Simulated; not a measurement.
hypothetical Ag₂S (anti-fluorite)

```
Ag2S
1.0
    0.00000     6.19128     6.19128
    3.09564     3.09564     6.19128
    3.09564     3.09564     0.00000
S Ag
2 4
Direct
  0.00000   0.00000   0.00000
  0.50000   0.00000   0.00000
  0.00000   0.25000   0.25000
  0.50000   0.25000   0.25000
  0.00000   0.75000   0.75000
  0.50000   0.75000   0.75000
```

The atoms are displaced by Q × the pattern below (from a DFPT mode at X = (0.5, 0.5, 0.0), largest move 1; Q in Å), at fixed cell. (q is in reciprocal vectors of the primitive cell; the cell shown is doubled to hold the pattern.)

```tsv
atom	x	y	z
Ag3	0.000	0.000	-1.000
Ag4	0.000	0.000	1.000
Ag5	0.000	0.000	1.000
Ag6	0.000	0.000	-1.000
```

Atoms not listed stay in place.

Method: r2SCAN (plane waves to 500 eV, PAW, scalar-relativistic). k mesh 9×9×9 (Γ-centred), Fermi-Dirac smearing 0.05 eV. With partly filled bands, energies and forces of such displacements shift with the k mesh and the smearing. Ag2S was placed on the fluorite prototype; in this space group it isn't among the measured cells at hand, so it is a hypothetical phase, unless it forms under other conditions; the measured ambient cells at hand have space group No. 14. Ag2S was relaxed with its symmetry unable to fall. At this level the bands of Ag2S touch or barely overlap.

| Q (Å) | −dE/dQ from forces (eV/Å) |
|---|---|
| -0.180 | 3.700 |
| -0.150 | 2.826 |
| -0.120 | 2.103 |
| -0.090 | 1.490 |
| -0.060 | 0.954 |
| -0.030 | 0.465 |
| 0.000 | 0.000 |
| 0.030 | -0.465 |
| 0.060 | -0.954 |
| 0.090 | -1.490 |
| 0.120 | -2.103 |
| 0.150 | -2.826 |
| 0.180 | -3.700 |

Question: What harmonic wavenumber does the curvature at Q = 0 give?

Answer: 98 cm⁻¹. E″ = 15.38 eV/Å², M = Σ mᵢ|uᵢ|² = 431.5 u, ν̃ = 521.5·√(|E″|/M).

(For displaced atoms, the force is minus the slope of the energy, and its curvature is a force constant, which sets phonon frequencies.)
